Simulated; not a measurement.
Nb$_{2}$F$_{2}$N:
```xyz
5
Lattice="2.9148 0.0000 0.0000 -1.4574 2.5243 0.0000 0.0000 0.0000 38.0000" Properties=species:S:1:pos:R:3 pbc="T T F"
F      0.0000     1.6829    16.1088
Nb     1.4574     0.8414    17.5976
N      0.0000     0.0000    19.0000
Nb     0.0000     1.6829    20.4024
F      1.4574     0.8414    21.8912
```
The layer is periodic in x and y and isolated along z.

In-plane strain on the PBE-relaxed layer, atoms relaxed; plane-wave PAW PBE. Strained cells keep their symmetry and size, so buckling under compression is not allowed; words on stability below refer to the unstrained layer.

```tsv
strain x / y (%)	ΔE (meV/atom)	tension xx (N/m)	tension yy (N/m)	thickness (Å)	work function (eV)
-4 / -4	…	…	…	…	…
-2 / -2	9.5	-5.21	-5.21	5.89	5.24
-1 / 0	0.8	-1.80	-0.90	5.81	5.08
0 / 0	0.0	0.00	0.00	5.78	5.03
1 / 0	0.8	1.82	0.71	5.76	4.99
2 / 2	9.4	5.04	5.04	5.69	4.88
4 / 4	…	…	…	…	…
```

Task: Some entries are withheld; supply them.

Result: 
- -4 / -4, ΔE (meV/atom): 39.9
- -4 / -4, tension xx (N/m): -12.19
- -4 / -4, tension yy (N/m): -12.19
- -4 / -4, thickness (Å): 5.98
- -4 / -4, work function (eV): 5.47
- 4 / 4, ΔE (meV/atom): 36.0
- 4 / 4, tension xx (N/m): 8.36
- 4 / 4, tension yy (N/m): 8.36
- 4 / 4, thickness (Å): 5.58
- 4 / 4, work function (eV): 4.75

Space group P-3m1 (M2XT2 MXene (fcc sites)-type). The layer was typed in or built on a layer type; whether it exists free-standing was not checked. The cell was relaxed with PBE under the symmetry of its start; its stability against distortions is not shown here. The workflow began spin-polarised and lost its moments.

Potentials: the later of the program's two PAW sets.
